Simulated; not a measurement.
A starting guess for Ba₂Ti₂N₃F₃:

```yaml
crystal:
  lattice:
    - [4.00768, 0.00000, 0.00000]
    - [0.00000, 4.00768, 0.00000]
    - [0.00000, 0.00000, 8.01536]
  atoms:
    - { symbol: Ba, position: [0.50000, 0.50000, 0.00000] }
    - { symbol: Ti, position: [0.00000, 0.00000, 0.75000], spin: 1.0 }
    - { symbol: F, position: [0.50000, 0.00000, 0.75000] }
    - { symbol: N, position: [0.00000, 0.50000, 0.75000] }
    - { symbol: F, position: [0.00000, 0.00000, 0.00000] }
    - { symbol: Ba, position: [0.50000, 0.50000, 0.50000] }
    - { symbol: Ti, position: [0.00000, 0.00000, 0.25000], spin: 1.0 }
    - { symbol: N, position: [0.50000, 0.00000, 0.25000] }
    - { symbol: F, position: [0.00000, 0.50000, 0.25000] }
    - { symbol: N, position: [0.00000, 0.00000, 0.50000] }
```

**Question.** What pressure and largest force component does PBE (plane waves, PAW) find here?

**Answer.** 12.3 GPa and 5.51 eV/Å.

**Question.** Cell and atoms are relaxed under the start's symmetry. What changes?

**Answer.** The volume grows by 9.9 % and the energy changes by -172 meV/atom; space group P-4m2. Structure at the end of this first relaxation, on a coarse k-mesh:
```yaml
crystal:
  lattice:
    - [4.07080, 0.00000, 0.00000]
    - [0.00000, 4.07080, 0.00000]
    - [0.00000, 0.00000, 8.53787]
  atoms:
    - { symbol: Ba, position: [0.50000, 0.50000, 0.00000] }
    - { symbol: Ti, position: [0.00000, 0.00000, 0.72129] }
    - { symbol: F, position: [0.50000, 0.00000, 0.76495] }
    - { symbol: N, position: [0.00000, 0.50000, 0.74844] }
    - { symbol: F, position: [0.00000, 0.00000, 0.00000] }
    - { symbol: Ba, position: [0.50000, 0.50000, 0.50000] }
    - { symbol: Ti, position: [0.00000, 0.00000, 0.27871] }
    - { symbol: N, position: [0.50000, 0.00000, 0.25156] }
    - { symbol: F, position: [0.00000, 0.50000, 0.23505] }
    - { symbol: N, position: [0.00000, 0.00000, 0.50000] }
```

The start of the workflow was typed in or built on a structure type; neither database checked (COD, Materials Project) lists it. Whether it is the stable phase at ambient conditions was not checked. The cell was relaxed with PBE under the symmetry of its start; whether a distortion lowers the energy is not shown. The workflow began spin-polarised and lost its moments. Spin–orbit coupling is left out wherever it is not named.

Potentials: the earlier of the program's two PAW sets.
